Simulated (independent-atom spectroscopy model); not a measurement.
**B₁₁Rh₁₈: X-ray fluorescence**

Material: B₁₁Rh₁₈, density 10.25 g/cm³ (from a DFT-relaxed cell). Calculated with the Sherman equation for a thick sample under monochromatic light: primary fluorescence only, ideal detector. Only a fixed set of main lines is modelled (Kα, Kβ; from Sc Lℓ, Lη, Lα, Lβ1-4,6,15, Lγ1-3; from Gd Mα and Mβ, which are rough), and Siegbahn partners within 80 eV are merged at their weighted mean. Lines under 1 keV or 0.3 % are left out.

Conditions: 20.216 keV photons, incidence 60°, take-off 40° from the surface.

| energy (keV) | assignment | relative intensity | depth (μm) |
| --- | --- | --- | --- |
| 2.377 | Rh Lℓ | 2.7 | 0.83 |
| 2.519 | Rh Lη | 0.88 | 0.95 |
| 2.696 | Rh Lα1,2 | 100.0 | 1.1 |
| 2.834 | Rh Lβ1 | 38.8 | 1.3 |
| 2.906 | Rh Lβ3,4 | 25.3 | 1.3 |
| 2.923 | Rh Lβ6 | 0.83 | 1.4 |
| 3.001 | Rh Lβ2,15 | 8.7 | 1.5 |
| 3.144 | Rh Lγ1 | 1.0 | 0.49 |
| 3.364 | Rh Lγ2,3 | 1.4 | 0.42 |

The depth is the 1/e sampling depth of each line in this geometry.

No peak is listed for B: its lines are not excited, lie outside the range or fall under the cut.
